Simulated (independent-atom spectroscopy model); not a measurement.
La₅Al₂Ru₃: ion backscattering

Material: La₅Al₂Ru₃, density 7.039 g/cm³ (from a DFT-relaxed cell). Calculated for a thin film: kinematic factor at the mean atomic weight, Rutherford cross section in the laboratory frame with L'Ecuyer screening, area = atoms × cross section. Energy loss, isotope splitting and nuclear resonances are left out, resolution is ideal, and atoms about as light as the ion give no peak.

Conditions: 1 MeV ⁴He ions, scattering angle 160°.

```
energy (keV)  assignment  relative intensity  kinematic factor  cross section (b/sr)
         560          Al                 2.0            0.5600                 0.890
         858          Ru                35.9            0.8575                  10.5
         894          La               100.0            0.8942                  17.5
```
